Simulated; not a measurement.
**Is this Al5TlCl2 stable against decomposition?**

These are results of an electronic-structure code, DFT PBE, scalar-relativistic, plane waves, PAW, not measurements. Settings: cutoff 420 eV, Γ-centred meshes spaced at most about 0.3 Å⁻¹, and about 0.25 Å⁻¹ or finer for metals (2π included), Gaussian smearing. No spin polarisation.

Energies over the elements count from the elements' standard structures at the same level (Cl₂ as a molecule), with no fitted energy shifts.

These are static total energies at zero pressure. Spin–orbit coupling, which can matter for Tl, is left out.

The competitors are the elements and 7 reference phases of this chemical system (from databases or known types: AlCl3, AlTlCl4, Tl2Cl3, Tl3Cl, TlCl, TlCl2, TlCl3), relaxed at the same level; other known phases may be missing.

The candidate was reached from: random cell.

```xyz
8
Lattice="5.6128 0.0000 0.0000 0.0000 5.6128 0.0000 0.0000 0.0000 8.6315" Properties=species:S:1:pos:R:3 pbc="T T T"
Al    4.2692    4.2692    5.6076
Al    1.3436    1.3436    5.6076
Al    1.3436    4.2692    5.6076
Al    4.2692    1.3436    5.6076
Al    2.8064    2.8064    7.1836
Tl    2.8064    2.8064    1.8716
Cl    2.8064    0.0000    3.2913
Cl    0.0000    2.8064    3.2913
```

Question: Into what would it decompose?

Answer: Its formation energy is 0.060 eV/atom. The lowest competing mixture at this composition is this:

```json
{"phase": "Al", "space group": "-", "source": "element", "share of atoms": "0.5625", "ΔE_f (eV/atom)": "0.000"}
{"phase": "Tl", "space group": "-", "source": "element", "share of atoms": "0.0625", "ΔE_f (eV/atom)": "-0.0058"}
{"phase": "AlTlCl4", "space group": "Pnma (No. 62)", "source": "Materials Project", "share of atoms": "0.3750", "ΔE_f (eV/atom)": "-1.477"}
```

The lowest database cell of Tl (-0.0058) lies slightly below the reference, hence the non-zero entry.

The mixture lies at -0.554 eV/atom, and the candidate lies 0.61 eV/atom above it. The candidate matches no cell in the subsets of the Crystallography Open Database and the Materials Project at hand. The margin is far too high for a likely synthesis.
